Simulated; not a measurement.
Unnamed-code input:

Unnamed-code input:
```yaml
crystal:
  lattice:
    - [8.4767280282, -3.1193770316, 0.0]
    - [8.4767280282, 3.1193770316, 0.0]
    - [0.0, 0.0, 6.240826212]
  atoms:
    - { symbol: Co, position: [0.4200617934, 0.4200617934, 0.0] }
    - { symbol: Co, position: [0.5799382066, 0.5799382066, 0.0] }
    - { symbol: Co, position: [0.0799382066, 0.0799382066, 0.5] }
    - { symbol: Co, position: [0.9200617934, 0.9200617934, 0.5] }
    - { symbol: Sn, position: [0.8367877507, 0.1632122493, 0.1625478915] }
    - { symbol: Sn, position: [0.1632122493, 0.8367877507, 0.8374521085] }
    - { symbol: Sn, position: [0.6632122493, 0.3367877507, 0.6625478915] }
    - { symbol: Sn, position: [0.3367877507, 0.6632122493, 0.3374521085] }
    - { symbol: Sn, position: [0.024959523, 0.6453046181, 0.1913254314] }
    - { symbol: Sn, position: [0.975040477, 0.3546953819, 0.8086745686] }
    - { symbol: Sn, position: [0.475040477, 0.8546953819, 0.6913254314] }
    - { symbol: Sn, position: [0.524959523, 0.1453046181, 0.3086745686] }
    - { symbol: Sn, position: [0.6453046181, 0.024959523, 0.8086745686] }
    - { symbol: Sn, position: [0.3546953819, 0.975040477, 0.1913254314] }
    - { symbol: Sn, position: [0.8546953819, 0.475040477, 0.3086745686] }
    - { symbol: Sn, position: [0.1453046181, 0.524959523, 0.6913254314] }
kpoints:
  mp_grid: { grid: [7, 7, 7] }
  band_path:
    path:
      - [[0.0, 0.0, 0.0], [0.5, 0.5, 0.0], [0.2838547219, 0.7161452781, 0.0]]  # Γ-Y-F_0
      - [[-0.2838547219, 0.2838547219, 0.0], [0.0, 0.0, 0.0], [0.0, 0.0, 0.5], [-0.2838547219, 0.2838547219, 0.5]]  # Δ_0-Γ-Z-B_0
      - [[0.2838547219, 0.7161452781, 0.5], [0.5, 0.5, 0.5], [0.5, 0.5, 0.0]]  # G_0-T-Y
      - [[0.0, 0.0, 0.0], [0.0, 0.5, 0.0], [0.0, 0.5, 0.5], [0.0, 0.0, 0.5], [0.5, 0.5, 0.5]]  # Γ-S-R-Z-T
    npoints: 5
hamiltonian:
  xc: r2scan
  pseudopotentials: { kind: paw }
scf:
  n_extra_bands: 32
  convergence: { dr2_threshold: 0.0000000001 }
  occupations: { method: gaussian, width: 0.1 }
checkpoint: { write: metal.run }
output:
  forces: true
  stress: true
  eigenvalues: true
  cutoff_correction: 700 eV
  dos:
    e_range: [-15.0, 12.0]
    de: 0.05
    nscf_kmesh: { grid: [11, 11, 10] }
    projected: { site_lists: { cell: [Co, Sn] } }
```

Output (shortened):

```
Pseudopotentials: kind: paw
Pseudopotential: Co, paw, valence charge 17
Pseudopotential: Sn, paw, valence charge 14
Functional definition: r2SCAN
Crystal: 16 atoms, lattice volume = 330.041 Å³
Basis set: ecut = 500 eV, 8351 PW (Γ), exchange–correlation on 288×288×192 points (64 copies of the dense FFT grid, shifted against one another)
Bands: 150, of which v1, the nominal top of the filled ones, is band 118 counted from 1 (117 counted from 0)
Symmetry: 8 space group operations
Space group: Cmce (ITA 64), of the structure as read, at distance tolerance 6.9e-5 Å
k-points: 64 of 343
PAW frozen core: Co, regenerated for the run's functional
PAW frozen core: Sn, regenerated for the run's functional
Initial wavefunctions: pseudopotential atomic-orbital guess
Eigensolver: davidson
Functional: x = r2scan, c = r2scan; τ floored in thin density (d = 2e-4 eV/Å³)
all-band conjugate gradients solve this SCF's bands
SCF 1 converged in 14 iterations: F = -92988.349664 eV  dr2 = 3.82e-11
SCF converged after 14 iterations
Free energy (F): -92988.349664 eV
Harris-Foulkes:  -92988.349664 eV  (|F-HF|=2.91e-11)
Internal energy: -92988.316058 eV  (E = F + TS)
E sigma→0 (E₀):  -92988.332861 eV
Entropy (-TS):   -0.033606 eV (-2.100 meV/atom)
Estimated correction to a cutoff of 700 eV: -0.010299 eV
Fermi energy:    13.313059 eV
--- Per-component energies (eV) ---
  E_band       = -2045.393416
  E_kinetic    = 4076.274397
  E_local      = -26235.907306  (includes V_loc(G=0)·N_el)
  E_nonlocal   = 1458.966388
  E_hartree    = 13573.871775
  E_xc         = -5126.320845
  E_vxc        = -2175.643482  (∫ρ·V_xc dr)
  E_paw        = -56041.080375  (= ΣΔE_a)
  E_vpaw       = -6455.501530  (= ΣTr[D̂ρ^β])
  E_aug_tail   = 0.000137  (compensation charges beyond the density's cutoff)
  E_vtau       = 138.674101  (kinetic-family band-sum trace: ∫τ·v_τ [+ j·A + Jᵃ·Aᵃ] dr)
  E_ewald      = -24701.763242
  E_core_change = 7.643013  (= ΣΔE_core)
  E_smearing   = -0.033606  (= −TS)
  E_closure    =  0.000000  (closes the sum)
  Σ components = -92988.349664   (vs F -92988.349664, Δ=0.00e0)
--- Forces (eV/Å), atoms counted from 1 ---
  atom   1  Co    -0.00041076     0.00000000     0.00000000
  atom   2  Co     0.00041076     0.00000000     0.00000000
  atom   3  Co     0.00041076     0.00000000     0.00000000
  atom   4  Co    -0.00041076     0.00000000     0.00000000
  atom   5  Sn     0.00000000     0.00009919    -0.00026182
  atom   6  Sn     0.00000000    -0.00009919     0.00026182
  atom   7  Sn     0.00000000    -0.00009919    -0.00026182
  atom   8  Sn     0.00000000     0.00009919     0.00026182
  atom   9  Sn    -0.00006753    -0.00007859    -0.00005916
  atom  10  Sn     0.00006753     0.00007859     0.00005916
  atom  11  Sn     0.00006753     0.00007859    -0.00005916
  atom  12  Sn    -0.00006753    -0.00007859     0.00005916
  atom  13  Sn    -0.00006753     0.00007859     0.00005916
  atom  14  Sn     0.00006753    -0.00007859    -0.00005916
  atom  15  Sn     0.00006753    -0.00007859     0.00005916
  atom  16  Sn    -0.00006753     0.00007859    -0.00005916
  max |Σ_I F_I| component: 7.81e-18 eV/Å
--- Stress (GPa, compression-positive) ---
        0.005853       0.000000       0.000000
        0.000000       0.002841       0.000000
        0.000000       0.000000       0.000955
  P = ⅓ Tr σ = 0.0032 GPa (0.032 kbar)
  The stress holds the Pulay correction. Without it, at fixed plane waves, as pw.x and ABINIT print it: P = -0.0245 GPa
  The stress includes an estimate of the error left by incomplete SCF convergence (largest component 0.0000 GPa).
--- Band table (eV; the first three rows and the last of 64) ---
  k-point 0: bands = ["-84.5784", "-84.5784", "-84.5754", "-84.5754", "-46.4587", "-46.4585", "-46.4568", "-46.4567", "-46.4550", "-46.4550", "-46.4535", "-46.4534", "-46.4499", "-46.4498", "-46.4197", "-46.4197", "-9.0171", "-9.0073", "-8.9967", "-8.9965", …
  k-point 1: bands = ["-84.5784", "-84.5784", "-84.5754", "-84.5754", "-46.4587", "-46.4585", "-46.4568", "-46.4567", "-46.4550", "-46.4550", "-46.4535", "-46.4534", "-46.4499", "-46.4498", "-46.4197", "-46.4197", "-9.0141", "-9.0092", "-8.9979", "-8.9951", …
  k-point 2: bands = ["-84.5784", "-84.5784", "-84.5754", "-84.5754", "-46.4587", "-46.4585", "-46.4568", "-46.4567", "-46.4550", "-46.4550", "-46.4535", "-46.4534", "-46.4499", "-46.4499", "-46.4197", "-46.4197", "-9.0121", "-9.0070", "-9.0024", "-8.9911", …
  k-point 63: bands = ["-84.5784", "-84.5784", "-84.5754", "-84.5754", "-46.4586", "-46.4586", "-46.4568", "-46.4567", "-46.4550", "-46.4550", "-46.4535", "-46.4534", "-46.4499", "-46.4499", "-46.4197", "-46.4197", "-9.0115", "-9.0106", "-9.0079", "-9.0045", …
  band table: 150 of 150 bands, residual norms ≤ 1.0e-3 eV
```

Cost: about 30 core-minutes (a rough figure) on shared cores.

The first step of the workflow began from a Materials Project structure, measured or hypothetical; the Crystallography Open Database copy checked does not list it. Whether it is the stable phase at ambient conditions was not checked. The r²SCAN relaxation kept the symmetry of its start; whether a distortion lowers the energy is not shown. The run is not spin-polarised. Axis ratios of metals converge slowly with the k-mesh, so a and c are less sure than the volume. Spin–orbit coupling is left out wherever it is not named.

Potentials: the later of the program's two PAW sets.

The unnamed code is a plane-wave DFT program.
